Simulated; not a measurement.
A run. Input:

Input:
```yaml
crystal:
  lattice:
    - [5.1332245036, 0.0, 0.0]
    - [-2.5666122518, 4.4455028234, 0.0]
    - [0.0, 0.0, 8.4391712564]
  atoms:
    - { symbol: Cs, position: [0.3333333333, 0.6666666667, 0.25] }
    - { symbol: Cs, position: [0.6666666667, 0.3333333333, 0.75] }
kpoints:
  mp_grid: { grid: [9, 9, 5] }
  band_path:
    path:
      - [[0.0, 0.0, 0.0], [0.5, 0.0, 0.0], [0.3333333333, 0.3333333333, 0.0], [0.0, 0.0, 0.0], [0.0, 0.0, 0.5], [0.5, 0.0, 0.5], [0.3333333333, 0.3333333333, 0.5], [0.0, 0.0, 0.5]]  # Γ-M-K-Γ-A-L-H-A
      - [[0.5, 0.0, 0.5], [0.5, 0.0, 0.0]]  # L-M
      - [[0.3333333333, 0.3333333333, 0.5], [0.3333333333, 0.3333333333, 0.0]]  # H-K
    npoints: 12
basis: { xc_grid: 2 }
hamiltonian:
  xc: lda
  pseudopotentials: { kind: paw }
scf:
  n_extra_bands: 8
  convergence: { dr2_threshold: 0.0000000001 }
  occupations: { method: gaussian, width: 0.1 }
checkpoint: { write: metal.run }
output:
  forces: true
  stress: true
  eigenvalues: true
  cutoff_correction: 700 eV
  dos:
    e_range: [-15.0, 12.0]
    de: 0.05
    nscf_kmesh: { grid: [14, 14, 8] }
    projected: { site_lists: { cell: [Cs] } }
```

Output (shortened):

```
Pseudopotential: Cs, paw, valence charge 9
Functional definition: SPW92
Crystal: 2 atoms, lattice volume = 192.580 Å³
Basis set: ecut = 420 eV, 3791 PW (Γ), exchange–correlation on 72×72×120 points (8 copies of the dense FFT grid, shifted against one another)
Bands: 17, of which v1, the nominal top of the filled ones, is band 9 counted from 1 (8 counted from 0)
Symmetry: 24 space group operations
Space group: P63/mmc (ITA 194), of the structure as read, at distance tolerance 5.8e-5 Å
k-points: 36 of 405
SCF iter   1: F=—  HF=-11009.745789 eV  |F-HF|=—  |Δ(HF+E_count)|=         —  Δρ=2.12e-3  dr2=5.34e-3  ethr=1.77e-3  ⟨swp⟩=7.6  Hψ=4044  notcnv=0  defer=1
preconditioner: auto → Kerker (q_TF=auto, 1.838 Å⁻¹)
SCF iter   2: F=—  HF=-11009.744055 eV  |F-HF|=—  |Δ(HF+E_count)|=   1.73e-3  Δρ=1.14e-3  dr2=1.53e-3  ethr=2.97e-5  ⟨swp⟩=2.3  Hψ=1198  notcnv=0  defer=1
SCF iter   3: F=—  HF=-11009.743949 eV  |F-HF|=—  |Δ(HF+E_count)|=   1.05e-4  Δρ=1.60e-4  dr2=8.06e-5  ethr=8.52e-6  ⟨swp⟩=2.4  Hψ=843  notcnv=0  defer=1
SCF iter   4: F=—  HF=-11009.743987 eV  |F-HF|=—  |Δ(HF+E_count)|=   3.77e-5  Δρ=5.17e-5  dr2=1.25e-5  ethr=4.48e-7  ⟨swp⟩=1.8  Hψ=575  notcnv=0  defer=1
SCF iter   5: F=—  HF=-11009.743993 eV  |F-HF|=—  |Δ(HF+E_count)|=   5.53e-6  Δρ=1.81e-5  dr2=1.75e-6  ethr=6.92e-8  ⟨swp⟩=1.8  Hψ=575  notcnv=0  defer=1
SCF iter   6: F=—  HF=-11009.743970 eV  |F-HF|=—  |Δ(HF+E_count)|=   2.23e-5  Δρ=4.80e-6  dr2=5.22e-8  ethr=9.71e-9  ⟨swp⟩=2.0  Hψ=634  notcnv=0  defer=1
SCF iter   7: F=—  HF=-11009.743970 eV  |F-HF|=—  |Δ(HF+E_count)|=   3.07e-8  Δρ=8.32e-7  dr2=2.77e-9  ethr=2.90e-10  ⟨swp⟩=2.5  Hψ=851  notcnv=0  defer=1
SCF iter   8: F=—  HF=-11009.743970 eV  |F-HF|=—  |Δ(HF+E_count)|=   1.57e-9  Δρ=2.86e-7  dr2=2.94e-10  ethr=1.54e-11  ⟨swp⟩=2.6  Hψ=870  notcnv=0  defer=1
SCF iter   9: F=-11009.743970 eV  HF=-11009.743970 eV  |F-HF|=9.09e-12  |Δ(HF+E_count)|=  5.46e-11  Δρ=6.66e-8  dr2=2.12e-11  ethr=1.00e-12  ⟨swp⟩=9.5  Hψ=2733  notcnv=0
SCF 1 converged in 9 iterations: F = -11009.743970 eV  dr2 = 2.12e-11
NSCF: frozen V_eff on 111 k-points
NSCF: frozen V_eff on 120 k-points
SCF converged after 9 iterations
Free energy (F): -11009.743970 eV
Harris-Foulkes:  -11009.743970 eV  (|F-HF|=9.09e-12)
Internal energy: -11009.734403 eV  (E = F + TS)
E sigma→0 (E₀):  -11009.739187 eV
Entropy (-TS):   -0.009567 eV (-4.783 meV/atom)
Estimated correction to a cutoff of 700 eV: -0.000263 eV
Fermi energy:    2.809673 eV
--- Per-component energies (eV) ---
  E_band       = -172.244045
  E_kinetic    = 282.504596
  E_local      = -724.977012  (includes V_loc(G=0)·N_el)
  E_nonlocal   = 65.560695
  E_hartree    = 250.496256
  E_xc         = -342.860316
  E_vxc        = -249.624759  (∫ρ·V_xc dr)
  E_paw        = -9806.039030  (= ΣΔE_a)
  E_vpaw       = -46.700108  (= ΣTr[D̂ρ^β])
  E_aug_tail   = -0.000002  (compensation charges beyond the density's cutoff)
  E_ewald      = -734.960703
  E_core_change = 0.541113  (= ΣΔE_core)
  E_smearing   = -0.009567  (= −TS)
  E_closure    = 0.000000  (closes the sum)
  Σ components = -11009.743970   (vs F -11009.743970, Δ=0.00e0)
  [band-id]    e_kinetic+e_local+e_nonlocal+2·e_hartree+e_vxc+e_vpaw+e_augmentation_tail = -172.244078   (vs E_band -172.244045, Δ=-3.31e-5)
--- Forces (eV/Å), atoms counted from 1 ---
  atom   1  Cs     0.00000000     0.00000000     0.00000000
  atom   2  Cs     0.00000000     0.00000000     0.00000000
  max |Σ_I F_I| component: 1.73e-18 eV/Å
--- Stress (GPa, compression-positive) ---
       -0.000695       0.000000       0.000000
        0.000000      -0.000695       0.000000
        0.000000       0.000000      -0.001599
  P = ⅓ Tr σ = -0.0010 GPa (-0.010 kbar)
--- Band table (eV; the first three rows and the last of 36) ---
  k-point 0: bands = ["-20.9924", "-20.9786", "-7.8701", "-7.6517", "-7.6517", "-7.6217", "-7.6195", "-7.6195", "0.9346", "2.6634", "3.8217", "5.2364", "5.2531", "5.2531", "5.6067", "5.6067", "6.0504"]
  k-point 1: bands = ["-20.9910", "-20.9799", "-7.8476", "-7.6486", "-7.6486", "-7.6467", "-7.6226", "-7.6226", "1.0605", "2.4228", "3.9519", "5.0650", "5.2211", "5.2211", "5.5040", "5.5040", "6.2395"]
  k-point 2: bands = ["-20.9876", "-20.9834", "-7.7876", "-7.7109", "-7.6406", "-7.6406", "-7.6307", "-7.6307", "1.4134", "1.9168", "4.2615", "4.6714", "5.2223", "5.2223", "5.3279", "5.3279", "6.6697"]
  k-point 35: bands = ["-20.9746", "-20.9746", "-7.8166", "-7.8166", "-7.7835", "-7.7608", "-7.6702", "-7.6702", "3.6201", "3.6257", "3.6257", "3.6572", "4.1064", "4.1064", "5.4409", "5.9036", "6.6598"]
```

Cost: around 30 core-seconds (rough) on shared cores.

Space group P6_3/mmc (hcp (Mg type)). The workflow started from a Materials Project entry (that database holds measured and hypothetical structures alike); the Crystallography Open Database copy checked does not list it. It is not the phase usual at ambient conditions (space group No. 229). Symmetry was held in the LDA relaxation; its stability against distortions is not shown here. Spin–orbit coupling is left out wherever it is not named.

Potentials: the later of the program's two PAW sets.

The program is a plane-wave DFT code.
